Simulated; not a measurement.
A plane-wave DFT run (scalar-relativistic PAW potentials unless the input names others): input and command.

```yaml
crystal:
  lattice:
    - [4.5558291165, 0.0, 0.0]
    - [0.0, 4.5558291165, 0.0]
    - [0.0, 0.0, 5.9422137563]
  atoms:
    - { symbol: Mo, position: [0.5, 0.0, 0.3145326006] }
    - { symbol: Mo, position: [0.0, 0.5, 0.6854673994] }
    - { symbol: Ru, position: [0.5, 0.0, 0.6802240201] }
    - { symbol: Ru, position: [0.0, 0.5, 0.3197759799] }
    - { symbol: I, position: [0.0, 0.0, 0.0] }
    - { symbol: I, position: [0.5, 0.5, 0.0] }
basis:
  ecutwfc: 420
kpoints:
  mp_grid: { grid: [8, 8, 6] }
hamiltonian:
  xc: pbe
scf:
  occupations: { method: gaussian, width: 2.0 }
  max_iter: 80
output:
  forces: true
  eigenvalues: true
  stress: true
```

```bash
dft run input.yaml --threads 1 --pin off --max-ram 2560MiB --backend cpu --events-out ev --progress --plain --runs-dir out
```

Abridged log:
```
Basis set: ecut = 420 eV, 2419 PW (Γ), exchange–correlation on 64×64×80 points (8 copies of the dense FFT grid, shifted against one another)
Bands: 71, of which v1, the nominal top of the filled ones, is band 47 counted from 1 (46 counted from 0)
Symmetry: 16 space group operations
k-points: 60 of 384
SCF iter   1: F=—  HF=-36693.885137 eV  |F-HF|=—  |Δ(HF+E_count)|=         —  Δρ=2.77e-2  dr2=1.66e0  ethr=1.77e-3  ⟨swp⟩=9.2  Hψ=19425  notcnv=0
SCF iter   2: F=—  HF=-36693.757271 eV  |F-HF|=—  |Δ(HF+E_count)|=   1.28e-1  Δρ=1.43e-2  dr2=5.05e-1  ethr=1.77e-3  ⟨swp⟩=1.0  Hψ=4920  notcnv=0
SCF iter   3: F=—  HF=-36693.702265 eV  |F-HF|=—  |Δ(HF+E_count)|=   5.50e-2  Δρ=1.80e-3  dr2=8.84e-3  ethr=5.38e-4  ⟨swp⟩=1.0  Hψ=4230  notcnv=0
SCF iter   4: F=—  HF=-36693.701979 eV  |F-HF|=—  |Δ(HF+E_count)|=   2.85e-4  Δρ=4.88e-4  dr2=4.47e-4  ethr=9.41e-6  ⟨swp⟩=2.4  Hψ=6086  notcnv=0
SCF iter   5: F=—  HF=-36693.701897 eV  |F-HF|=—  |Δ(HF+E_count)|=   8.21e-5  Δρ=1.77e-4  dr2=9.53e-5  ethr=4.75e-7  ⟨swp⟩=2.0  Hψ=6544  notcnv=0
SCF iter   6: F=—  HF=-36693.701924 eV  |F-HF|=—  |Δ(HF+E_count)|=   2.64e-5  Δρ=6.21e-5  dr2=1.35e-5  ethr=1.01e-7  ⟨swp⟩=2.0  Hψ=5784  notcnv=0
SCF iter   7: F=—  HF=-36693.701923 eV  |F-HF|=—  |Δ(HF+E_count)|=   1.11e-6  Δρ=2.66e-5  dr2=1.14e-6  ethr=1.44e-8  ⟨swp⟩=2.0  Hψ=6056  notcnv=0
SCF iter   8: F=-36693.701923 eV  HF=-36693.701923 eV  |F-HF|=7.89e-9  |Δ(HF+E_count)|=   9.87e-8  Δρ=7.46e-6  dr2=8.25e-8  ethr=1.06e-10  ⟨swp⟩=9.3  Hψ=23299  notcnv=0
SCF 1 converged in 8 iterations: F = -36693.701923 eV  dr2 = 8.25e-8
SCF converged after 8 iterations
Free energy (F): -36693.701923 eV
Harris-Foulkes:  -36693.701923 eV  (|F-HF|=7.89e-9)
Internal energy: -36681.614408 eV  (E = F + TS)
E sigma→0 (E₀):  -36687.658165 eV
Entropy (-TS):   -12.087515 eV (-2014.586 meV/atom)
Fermi energy:    16.220467 eV
--- Forces (eV/Å), atoms counted from 1 ---
  atom   1  Mo     0.00000000     0.00000000    -1.91909261
  atom   2  Mo     0.00000000     0.00000000     1.91909261
  atom   3  Ru     0.00000000     0.00000000     2.05694352
  atom   4  Ru     0.00000000     0.00000000    -2.05694352
  atom   5  I      0.00000000     0.00000000     0.00000000
  atom   6  I      0.00000000     0.00000000     0.00000000
--- Stress (GPa, compression-positive) ---
        7.067612       0.000000       0.000000
        0.000000       7.067612       0.000000
        0.000000       0.000000      16.902689
  P = ⅓ Tr σ = 10.3460 GPa (103.460 kbar)
```

Task: What is wrong with this input?

Result: The fault is a smearing of electronvolts (scf.occupations: {"method": "gaussian", "width": 0.1} → {"method": "gaussian", "width": 2.0}, the first being the value of the sound run). Setting it back cures it. The run converged all the same, with an energy at zero smearing 2.28 meV/atom below the reference's, pressure 10.35 GPa, largest force 2.057 eV/Å, no gap on the mesh, so convergence alone doesn't show that an input is right. A reference run on usual settings, whose relaxation ended at this geometry, converged, and the end of its own relaxation has pressure -0.01 GPa, largest force 0.003 eV/Å, no gap on the mesh.

It took 58 s on 1 thread of AMD EPYC (Zen 3) (shared host), peak memory 0.67 GiB.